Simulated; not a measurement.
Cs₂CaBr₄ in space group I4/mmm (No. 139; Cs on 4e, Ca on 2a, Br on 4e, Br on 4c) under volume change, DFT-r²SCAN with PAW potentials, shape and atoms relaxed at each volume.

```
V (Å³/atom)  E − E(relaxed) (meV/atom)  P (GPa)  gap on the k-mesh (eV)
-----------  -------------------------  -------  ----------------------
37.869                            20.7     1.96                    5.24
39.117                             8.6     1.18                    5.22
40.366                               ?        ?                       ?
41.614                             0.0     0.00                    5.05
42.862                             1.8    -0.44                    4.97
44.111                             6.6    -0.79                    4.89
45.359                               ?        ?                       ?
```

Task: Complete the blanks.

Result: 
- 45.359, E − E(relaxed) (meV/atom): 13.9
- 45.359, P (GPa): -1.07
- 45.359, gap on the k-mesh (eV): 4.82
- 40.366, E − E(relaxed) (meV/atom): 2.0
- 40.366, P (GPa): 0.53
- 40.366, gap on the k-mesh (eV): 5.13

Task: What does a third-order Birch–Murnaghan fit give for V₀, B₀ and B′?

Result: V₀ = 41.62 Å³/atom, B₀ = 16.0 GPa, B′ = 5.6.

Task: How does the gap respond to pressure, taking a straight line in ln V through all seven volumes and B₀ from the fit?

Result: dE_g/d ln V ≈ -2.5 eV, so dE_g/dP = −(dE_g/d ln V)/B₀ ≈ 160 meV/GPa (for the gap sampled on this mesh). The gap levels off between the two smallest volumes, so this line is somewhat shallower than the slope right at equilibrium.

The workflow started from a Materials Project entry (that database holds measured and hypothetical structures alike); the Crystallography Open Database copy checked does not list it. Its standing as an ambient phase is unchecked. The r²SCAN relaxation kept the symmetry of its start; its stability against distortions is not shown here. Scalar-relativistic: spin–orbit coupling is off unless named, which matters more the heavier the elements.

Potentials: the later of the program's two PAW sets.
